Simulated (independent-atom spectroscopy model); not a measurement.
# Electron backscattering and penetration of Ca₅Pt₂

Material: Ca₅Pt₂, density 4.807 g/cm³ (from a DFT-relaxed cell). Monte Carlo simulation with 6000 electron tracks, free-atom Dirac elastic cross sections and the Joy-Luo stopping power; no straggling, secondaries or channelling.

Beam tilt 0° from the normal.

| beam (keV) | backscatter coefficient | mean exit energy / beam energy | depth holding 99 % of tracks (nm) | median deposition depth (nm) | radius holding 90 % of exits (nm) |
| --- | --- | --- | --- | --- | --- |
| 7 | 0.37 | 0.73 | 390 | 110 | 200 |
| 20 | 0.39 | 0.74 | 2000 | 590 | 1000 |
| 30 | 0.41 | 0.74 | 3700 | 1100 | 2000 |

Run: 2.2 s of CPU time on 1 thread of Intel(R) Xeon(R) Processor @ 2.60GHz (shared host), peak memory 0.87 GiB.
